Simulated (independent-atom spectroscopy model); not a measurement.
**SnF₃: neutron scattering length density**

Material: SnF₃, density 4.051 g/cm³ (from a cell in the Crystallography Open Database). Computed from tabulated neutron scattering lengths and cross sections; absorption goes as the wavelength, and magnetic scattering is left out.

Wavelength 6 Å.

* Scattering length density: 3.22 × 10⁻⁶ Å⁻²
* Critical q: 0.0127 Å⁻¹
* Absorption coefficient: 0.0303 cm⁻¹
* Incoherent coefficient: 0.000339 cm⁻¹
* N × coherent cross section (no crystal structure): 0.235 cm⁻¹
* 1/e length, absorption and incoherent: 326 mm
* X-ray scattering length density at Cu Kα (rₑNΣf₁, Henke): 30.3 × 10⁻⁶ Å⁻²
